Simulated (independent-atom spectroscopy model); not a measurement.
**FeSi₂: X-ray fluorescence**

Material: FeSi₂, density 5.036 g/cm³ (from a cell in the Crystallography Open Database). Calculated with the Sherman equation for a thick sample under monochromatic light: primary fluorescence only, ideal detector. Only a fixed set of main lines is modelled (Kα, Kβ; from Sc Lℓ, Lη, Lα, Lβ1-4,6,15, Lγ1-3; from Gd Mα and Mβ, which are rough), and Siegbahn partners within 80 eV are merged at their weighted mean. Lines under 1 keV or 0.3 % are left out.

Input settings:

```yaml
task: "xrf"
elements: ["Fe", "Si"]
counts: [1, 2]
density: 5.036   # g/cm^3
photon_energy: 22.163   # keV
incidence_angle: 45   # deg
take_off_angle: 45   # deg
```

Conditions: 22.163 keV photons, incidence 45°, take-off 45° from the surface.

| energy (keV) | assignment | relative intensity | depth (μm) |
| --- | --- | --- | --- |
| 6.400 | Fe Kα1,2 | 100.0 | 13 |
| 7.058 | Fe Kβ1,3 | 17.1 | 17 |

The depth is the 1/e sampling depth of each line in this geometry.

No peak is listed for Si: its lines are not excited, lie outside the range or fall under the cut.
